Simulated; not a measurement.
Consider the following.

CrO$_{2}$:
```cif
data_Cr2O4
_chemical_formula_sum 'Cr2 O4'
_space_group_name_H-M_alt 'P 1'
_space_group_IT_number 1
_cell_length_a 4.40411
_cell_length_b 4.40411
_cell_length_c 2.91164
_cell_angle_alpha 90.000
_cell_angle_beta 90.000
_cell_angle_gamma 90.000
loop_
_space_group_symop_operation_xyz
  'x, y, z'
loop_
_atom_site_label
_atom_site_type_symbol
_atom_site_fract_x
_atom_site_fract_y
_atom_site_fract_z
_atom_site_occupancy
Cr1 Cr 0.00000 0.00000 0.00000 1
Cr2 Cr 0.50000 0.50000 0.50000 1
O1 O 0.30281 0.30281 0.00000 1
O2 O 0.19719 0.80281 0.50000 1
O3 O 0.69719 0.69719 0.00000 1
O4 O 0.80281 0.19719 0.50000 1
```
The run is spin-polarised.

This is the r²SCAN-relaxed structure.

Q: All from DFT-r²SCAN with PAW potentials, unless another level is named. Estimate the magnetic order.

A: ferromagnetic.

Q: Predict the Bader charges.

A: Cr +2.08, O -1.04 e.

Space group P4_2/mnm (rutile). The r²SCAN relaxation kept the symmetry of its start. The final state is ferromagnetic, chosen from 2 collinear starts compared on coarse meshes (ties went to the first, and starts can fall back to one state), not a proven ground state. Textbook magnetic order: ferromagnetic. Other orbital occupations within this spin state were not tried. No Hubbard U is applied. For itinerant 3d metals, meta-GGAs of the SCAN family and hybrids are commonly reported to give too large moments.

Potentials: the later of the program's two PAW sets.
